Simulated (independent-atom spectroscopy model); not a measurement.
**Dy₅Ga₃: calculated X-ray and electron spectroscopy data**

Density 8.354 g/cm³ (from a cell in the Crystallography Open Database); formula mass 1020 g/mol; mass fractions Dy 79.5 %, Ga 20.5 %.

**X-ray optical constants.** Computed refractive index n = 1 − δ + iβ (Henke tables, independent atoms, no near-edge structure). The attenuation length counts photoabsorption alone, and no critical angle is given where β exceeds 0.3 δ.

```
hν (eV)          δ          β  attenuation length (μm)  critical angle (°)
  91.84  2.702e-02  3.195e-02                   0.0336                   –
  183.3  1.467e-02  1.497e-02                   0.0360                   –
   1170  4.837e-04  2.220e-04                    0.380                   –
 1486.7  4.333e-04  3.098e-04                    0.214                   –
   2660  1.893e-04  5.316e-05                    0.698                1.11
 2984.3  1.524e-04  3.570e-05                    0.926                1.00
 5414.7  4.604e-05  4.377e-06                     4.16               0.550
 8047.8  1.941e-05  2.727e-06                     4.50               0.357
  13600  7.711e-06  7.557e-07                     9.60               0.225
```

The total electron density is 2.08 per Å³.

**Photon attenuation.** Calculated by the mixture rule from the Elam, Ravel and Sieber tables (narrow beam).

```
hν (keV)  μ/ρ (cm²/g)  half-value layer (mm)  photo (%)  coherent (%)  incoherent (%)
       5        363.7                0.00228       98.4           1.6             0.0
     7.3        138.3                0.00600       96.8           3.2             0.0
    12.6        154.4                0.00538       98.3           1.7             0.0
      19        52.60                 0.0158       96.8           3.0             0.2
      80        4.964                  0.167       94.0           3.8             2.2
     100        2.778                  0.299       91.5           4.6             3.9
   122.1        1.662                  0.499       88.2           5.5             6.4
   140.5        1.168                  0.710       85.1           6.1             8.9
     356       0.1718                   4.83       45.7           7.4            46.9
   661.7      0.08417                   9.86       20.3           4.6            75.1
```

**Electron mean free paths.** Calculated: TPP-2M for λ, Dirac partial waves of free atoms for elastic scattering, and the effective attenuation length L = λ(1 − 0.738 ω), ω being the single-scattering albedo. The TPP-2M gap parameter is set to 0, which shortens the paths if the solid is an insulator. Both formulas are extrapolated above 2 keV.

TPP-2M valence count per formula unit: 54; free-electron plasmon energy 19.1 eV.

| energy (eV) | inelastic λ (nm) | elastic (nm) | transport (nm) | albedo | attenuation length (nm) |
| --- | --- | --- | --- | --- | --- |
| 356 | 0.923 | 0.588 | 2.19 | 0.296 | 0.721 |
| 1000 | 1.90 | 0.988 | 4.60 | 0.292 | 1.49 |
| 1200 | 2.18 | 1.09 | 5.62 | 0.279 | 1.73 |
| 1400 | 2.45 | 1.18 | 6.66 | 0.269 | 1.97 |
| 1990 | 3.23 | 1.42 | 10.1 | 0.243 | 2.65 |
| 2000 | 3.24 | 1.43 | 10.1 | 0.242 | 2.66 |
| 3000 | 4.48 | 1.79 | 17.1 | 0.208 | 3.79 |
| 8000 | 10.1 | 3.17 | 67.9 | 0.129 | 9.11 |

**Photoelectron survey.** Peak areas are calculated for a homogeneous solid (computed cross sections, dipole angular factors, TPP-2M paths, tabulated binding energies of the elements, no chemical shifts). The TPP-2M gap parameter is set to 0, which shortens the paths if the solid is an insulator. Listed are full shells bound by more than 14 eV, with kinetic energy above 150 eV and area above 1 % of the strongest (a doublet is listed only if both partners pass the cuts on binding and kinetic energy, and then whole if its stronger partner passes 1 %); Auger lines and the 2s levels of N, O and F are left out, and shallow levels are bands in real solids.

Conditions: photon energy 1486.7 eV, 90° between source and analyser.

```csv
binding energy (eV),assignment,relative intensity
18.7,Ga 3d,5.3
26.3,Dy 5p,7.7
49.9,Dy 5s,2.8
100.0,Ga 3p3/2,11.1
103.5,Ga 3p1/2,5.7
153.6,Dy 4d,92.6
159.5,Ga 3s,6.2
293.2,Dy 4p3/2,32.8
333.5,Dy 4p1/2,14.6
414.2,Dy 4s,12.4
1116.4,Ga 2p3/2,41.8
1143.2,Ga 2p1/2,20.5
1292.0,Dy 3d5/2,100.0
1299.0,Ga 2s,9.2
1333.0,Dy 3d3/2,60.8
```
